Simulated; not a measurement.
**CdCl2-type PaF2**

Level of theory: DFT, PBE, scalar-relativistic, collinear spin; plane waves to 420 eV with PAW datasets, Γ-centred 12×12×12 mesh, 0.05 eV Gaussian smearing; PAW files: the program's generated set soft_2.

```
CELL_PARAMETERS angstrom
1.59982 0.92366 7.76142
-1.59982 0.92366 7.76142
0.00000 -1.84731 7.76142
ATOMIC_POSITIONS crystal
Pa 0.00000 0.00000 0.00000
F 0.26400 0.26400 0.26400
F 0.73600 0.73600 0.73600
```

This is a trial structure made by placing the elements on a prototype's sites, so it needn't be the stable form.

Magnetic state: ferromagnetic, site spin moments Pa 0.38 μB.

The run above is the reference. The same cell was run again with other input settings; several of them aren't fit for production, so the rows show the settings' effect and aren't properties of the material.

```tsv
keys changed	outcome	ΔE (meV/atom)	P (GPa)	gap on the mesh (eV)	cell moment (μB)	largest force component (eV/Å)	SCF iterations	rough core-seconds	new warnings
none (reference)	converged	0.0	0.0	metal	0.55	0.003	–	–	–
scf.occupations.width: 0.05 → null; scf.occupations.method: "gaussian" → "tetrahedron_uncorrected"; scf.convergence.dr2_threshold: 1e-05	converged	2.9	0.0	metal	0.60	0.010	22	70	band table not solved further; force scf threshold loose; stress scf threshold loose
scf.occupations.method: "gaussian" → "fermi_dirac"; scf.occupations.width: 0.05 → 0.025; basis.xc_grid: 4	converged	0.0	0.0	metal	0.55	0.003	15	50	–
```

ΔE is the energy with the smearing extrapolated to zero. It is left out where the change alters the Hamiltonian or the spin treatment. The varied runs start from atomic densities (corrected by the program's trained start where that serves), with the default search for lower states unless a row changes it, while the reference went on from a saved state, so a magnet may end in another state whatever the setting.

(1) What happens with these changes: hamiltonian.dispersion: "d3bj"; basis.ecutrho_ratio: 4 → 9?

Answer:

(1) outcome converged, P (GPa) -0.9, gap on the mesh (eV) metal, cell moment (μB) 0.55, largest force component (eV/Å) 0.012, SCF iterations 15, rough core-seconds 50.

The pair part of a dispersion correction pulls inward (a three-body part mostly pushes out), and in metals and ionic crystals with large ions it often overbinds.

3 further runs (cut off, refused for memory, with changed atoms or starts, or in doubt) are left out.

Of the reference: Without a U or exact exchange the f states pile up at the Fermi level, so the metal found here may be the functional's error. No spin–orbit coupling, a notable omission for heavy elements. The run wasn't fully tested for a lower electronic state. The program warned that the potential is rough where the density is thin (voids or gaps), so long spacings are poorly fixed. Site moments are of spin, integrated over atomic spheres. The structure is built of weakly bound layers, and this functional has no dispersion term, so their spacing and all that hangs on it (volume, the soft elastic constants, low modes, dielectric constants) are poorly given.

Hardware used for the timed runs behind this: 2 threads of Intel Xeon Platinum 8124M (Skylake/Cascade Lake). The hosts were shared, and the program was a development build.
